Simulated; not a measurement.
CeO2 (fluorite, Fm-3m) under volume change, DFT-r²SCAN with PAW potentials, scaled uniformly.

| V (Å³/atom) | E − E(relaxed) (meV/atom) | P (GPa) |
|---|---|---|
| 12.191 | 76.8 | 22.19 |
| 12.592 | 32.2 | 13.57 |
| 12.994 | 7.6 | 6.24 |
| 13.396 | 0.0 | 0.00 |
| 13.798 | 6.8 | -5.31 |
| 14.200 | 26.0 | -9.82 |
| 14.602 | 55.5 | -13.65 |

Task: What does a third-order Birch–Murnaghan fit give for V₀, B₀ and B′?

Result: V₀ = 13.40 Å³/atom, B₀ = 191 GPa, B′ = 4.4.

The r²SCAN relaxation started from a hypothetical brookite-type cell and turned into fluorite; phonons on a q-mesh show no instability. The workflow began spin-polarised and lost its moments. The volume moved by -22 % from the start of the relaxation. The 4f shell is in the valence. No Hubbard U is applied. Scalar-relativistic: spin–orbit coupling is off unless named, which matters more the heavier the elements.

Potentials: the later of the program's two PAW sets.
